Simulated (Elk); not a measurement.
An Elk run on CoTc with settings drawn from a wide range, so not all are converged; totals and levels move with the basis, and no second program has checked them. These are results of DFT, LDA (Perdew-Zunger), all-electron APW+lo, Dirac cores, scalar-relativistic bands (Elk 11.2.3 with local patches), not measurements. Elk's input is in atomic units.

Command: `OMP_NUM_THREADS=1 elk` The run took 2 min on 1 thread of Arm Neoverse N1, with other jobs on the host, peak memory 0.1 GiB.

```
tasks
  0
  110
  115

xctype
  2

rgkmax
  8.5

gmaxvr
  18

lmaxapw
  10

lmaxo
  8

lmaxi
  2

nrmtscf
  2.5

nempty
  8

epspot
  1e-06

epsengy
  0.0001

maxscl
  60

swidth
  0.001

stype
  1

lradstp
  2

mixtype
  3

hmaxvr
  4

tforce
  .true.

sppath
  './'

avec
  5.02344739826 0.00000000000 0.00000000000
  -2.51172369912 4.35043306147 0.00000000000
  0.00000000000 0.00000000000 7.80957477921

atoms
  2
  'Co.in'
  1
  0.000000000000 0.000000000000 0.000000000000   0.000 0.000 0.000
  'Tc.in'
  1
  0.333333333333 0.666666666667 0.500000000000   0.000 0.000 0.000

ngridk
  10 10 6
```

Muffin-tin radii in the species files: Tc 2.31, Co 2.13 bohr.

Structure from Materials Project entry mp-1225992 (possibly hypothetical), not relaxed further.

Spin polarisation is left out, and whether a magnetic state lies lower isn't shown here.

Problem. What does the run give?

Solution. It converged; total energy -5673.5237 Ha, charge error 0.0021 e; sphere charges Co1 25.62, Tc2 40.92 e; gap none; Co1 core levels 1s 7567.6, 2s 889.3, 2p1/2 771.5, 2p3/2 756.8, 3s 94.1 eV below the Fermi level; 16 SCF iterations.
